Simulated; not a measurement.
Li3P in space group P6_3/mmc (No. 194; Li on 2b, Li on 4f, P on 2c), r²SCAN (plane waves, PAW), all energies at zero smearing, with the estimated change up to a 700 eV cutoff added, with one set of potentials and settings (totals compare only within such a set). Cell of 8 atoms (6 Li, 2 P): -2755.524 eV.

```
element             reference phase  E (eV/atom)
-------  --------------------------  -----------
Li       Fm-3m, 1 atoms in the cell    -205.1371
P         Cmce, 4 atoms in the cell    -759.1646
```

Formation energy per atom, worked out: (-2755.524 − 6×(-205.1371) − 2×(-759.1646))/8 = -0.796 eV/atom (-77 kJ per mol of atoms), at 0 K, without zero-point energy or fitted corrections.

The workflow started from a Materials Project entry (that database holds measured and hypothetical structures alike); the Crystallography Open Database files this formula in space group No. 194, but the cells were not matched. Whether it is the stable phase at ambient conditions was not checked. The r²SCAN relaxation kept the symmetry of its start; whether a distortion lowers the energy is not shown. The references are the lowest solids computed at this level, not always the standard phases.

Potentials: the later of the program's two PAW sets.
